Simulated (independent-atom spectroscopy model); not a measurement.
Ion backscattering of K₂VCl₆

Material: K₂VCl₆, density 2.477 g/cm³ (from a DFT-relaxed cell). Simulated ion backscattering from a thin film (Rutherford cross sections with L'Ecuyer screening, mean atomic weights, no energy loss or resonances); ideal resolution, and atoms about as light as the ion give no peak.

Conditions: 1.5 MeV ⁴He ions, scattering angle 160°.

| energy (keV) | assignment | relative intensity | kinematic factor | cross section (b/sr) |
| --- | --- | --- | --- | --- |
| 966 | Cl | 100.0 | 0.6441 | 0.689 |
| 1007 | K | 41.8 | 0.6713 | 0.864 |
| 1105 | V | 30.8 | 0.7368 | 1.27 |
